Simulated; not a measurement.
Consider the following.

Relaxed Cu$_{3}$N (ReO3 type, space group Pm-3m):

```xyz
4
Lattice="3.7872 0.0000 0.0000 0.0000 3.7872 0.0000 0.0000 0.0000 3.7872" Properties=species:S:1:pos:R:3 pbc="T T T"
N      0.0000     0.0000     0.0000
Cu     1.8936     0.0000     0.0000
Cu     0.0000     0.0000     1.8936
Cu     0.0000     1.8936     0.0000
```

In this cell atom 2 (Cu, nearest neighbour N at 1.894 Å; its periodic images, 3.8 Å or more away, move with it) is moved by u·(1.000, 0.000, 0.000) + v·(0.000, 0.000, 1.000); the rest is frozen.

Method: r2SCAN (plane waves to 500 eV, PAW, scalar-relativistic). k mesh 7×7×7 (Γ-centred), Fermi-Dirac smearing 0.05 eV. E stands for the smeared free energy. Cu3N is run without spin polarisation. Cu3N was relaxed with its symmetry unable to fall. ΔE is measured from the undisplaced structure. Axes are in Å.

The scan covers u from -0.280 to 0.280 Å in 5 points and v from -0.280 to 0.280 Å in 5 points.

Problem. In which direction of the plane is the atom held most weakly?

Solution. Along v.

Problem. What are the two principal curvatures of the energy at the centre?

Solution. 2.2 and 21.3 eV/Å².

(A displaced cell: forces are minus the slopes of the energy, force constants its curvatures, and phonons follow from these.)
